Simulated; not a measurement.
BiRh (NiAs type, space group No. 194), DFT-r²SCAN with PAW potentials, all energies at zero smearing, with the estimated change up to a 700 eV cutoff added, with one set of potentials and settings (totals compare only within such a set). Cell of 4 atoms (2 Bi, 2 Rh): -37653.428 eV.

```tsv
element	reference phase	E (eV/atom)
Bi	R-3m, 2 atoms in the cell	-12411.0586
Rh	Fm-3m, 1 atoms in the cell	-6415.2735
```

Formation energy per atom, worked out: (-37653.428 − 2×(-12411.0586) − 2×(-6415.2735))/4 = -0.191 eV/atom (-18 kJ per mol of atoms), at 0 K, without zero-point energy or fitted corrections.

Space group P6_3/mmc (NiAs type). The workflow started from a Materials Project entry (that database holds measured and hypothetical structures alike); the Crystallography Open Database files this formula in space group No. 194, but the cells were not matched. Its standing as an ambient phase is unchecked. Symmetry was held in the r²SCAN relaxation; its stability against distortions is not shown here. No spin polarisation was allowed. The references are the lowest solids computed at this level, not always the standard phases. Scalar-relativistic: spin–orbit coupling is off unless named, which matters more the heavier the elements.

Potentials: the later of the program's two PAW sets.
